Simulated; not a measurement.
# Settings and field gradients in Na₃SiSbCO₇

Cell: a computed structure from the Materials Project (it need not be an observed phase).

Space group P2_1/m (No. 11); a = 5.1221, b = 7.0723, c = 9.4886 Å, β = 91.04°.

```
site  Wyckoff  site symmetry       x       y       z
 Na1       2e              m  0.2209  0.2500  0.9111
 Na2       4f              1  0.7481  0.0069  0.7501
  Si       2e              m  0.2834  0.2500  0.5933
  Sb       2e              m  0.2338  0.7500  0.6338
   C       2e              m  0.2748  0.7500  0.9504
 O13       2e              m  0.7412  0.2500  0.9128
 O14       2e              m  0.0573  0.7500  0.8742
 O15       2e              m  0.5002  0.7500  0.8911
 O16       4f              1  0.1908  0.0636  0.6828
 O18       2e              m  0.6073  0.2500  0.5817
 O19       2e              m  0.8421  0.7500  0.5723
```

One atom of each set is listed.

Reference run. All values are calculated (DFT, PBE, plane waves and PAW, scalar-relativistic, 420 eV cutoff, Γ-centred 4×3×3 k-points, Fermi–Dirac smearing 0.02 eV), not measured.

It gives V_zz (10²¹ V/m²) Sb -11.99 (η 0.37), O13 11.81 (η 0.88), C 2.57 (η 0.15), among others. Each of these runs changes the input as listed (caps on SCF iterations aside):

A. scf.eigensolver.kind: not typed → davidson; kpoints.mp_grid.grid: [4, 3, 3] → [5, 4, 4]
B. hamiltonian.xc: pbe → lda

Question: How does each run end, and how far do the gradients move?

Answer: 

```
run    Sb V_zz (η)  O13 V_zz (η)   C V_zz (η)  largest change of a gradient tensor, all atoms       note
  A  -12.08 (0.34)  11.81 (0.88)  2.57 (0.15)                                            0.15  converged
  B  -11.12 (0.39)  11.36 (0.90)  2.56 (0.15)                                            0.88  converged
```

Run B moves them most, on Sb (V_zz from -11.99 to -11.12); against its own size the tensor moves most on Na1 among sites above 0.3 (by 0.18, V_zz from 1.77 to 1.60).

In run A the shift comes from kpoints.mp_grid.grid: the other keys steer the path to self-consistency or leave the density as it is.

On the reference run: The largest force is 0.5 eV/Å, so the atoms aren't at the calculated equilibrium and relaxing them would move these values. Without spin–orbit coupling (the program notes it for Sb) the gradients can shift by some per cent, and by up to a factor of two, as the program warns. With these PAW files V_zz is typically within 2 to 3 % of all-electron values, but misses above 10 % occur on Sb.

Timing: 3 timed runs behind this (inputs of 26 atoms) took 25 to 63 s of wall time each, on one thread of AMD EPYC 9R45 (Zen 5). Launch command: `dft run input.yaml --threads 1 --pin off --max-ram 2560MiB --backend cpu --events-out ev --progress --plain --runs-dir out`. The hosts were shared, and the program was a development build.
